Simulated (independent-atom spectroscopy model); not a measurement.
## X-ray reflectivity of In₂O₃ / W / Si

Model calculation of the specular X-ray reflectivity by Parratt recursion with Névot-Croce roughness and Henke factors; no beam divergence or background; θ is the grazing angle of incidence, not 2θ. Photon energy 6930.3 eV; layers from the top.

| layer | density (g/cm³) | thickness (nm) | roughness of its top (nm) |
| --- | --- | --- | --- |
| In₂O₃ | 6.81 | 18.6 | 0.98 |
| W | 16.59 | 2.24 | 0.75 |
| Si | 2.33 | substrate | 0.45 |

(θ (°), log₁₀ R): (0.100, -0.02), (0.150, -0.04), (0.200, -0.05), (0.250, -0.07), (0.300, -0.10), (0.350, -0.15), (0.400, -0.28), (0.450, -0.89), (0.500, -1.07), (0.550, -0.89), (0.600, -1.55), (0.650, -1.94), (0.700, -1.34), (0.750, -1.39), (0.800, -1.84), (0.850, -2.18), (0.900, -1.85), (0.950, -1.79), (1.000, -2.01), (1.050, -2.39), (1.100, -2.40), (1.150, -2.25), (1.200, -2.30), (1.250, -2.55), (1.300, -2.81), (1.350, -2.80), (1.400, -2.74), (1.450, -2.85), (1.500, -3.09), (1.550, -3.28), (1.600, -3.28), (1.650, -3.29), (1.700, -3.42), (1.750, -3.65), (1.800, -3.79), (1.850, -3.81), (1.900, -3.85), (1.950, -4.00), (2.000, -4.18), (2.050, -4.27)

The reflectivity stays below one half from 0.45° on. Away from its ends the grid shows 5 minima deeper than 0.02 in log₁₀ R, and log₁₀ R is -4.3 at 2.05°.
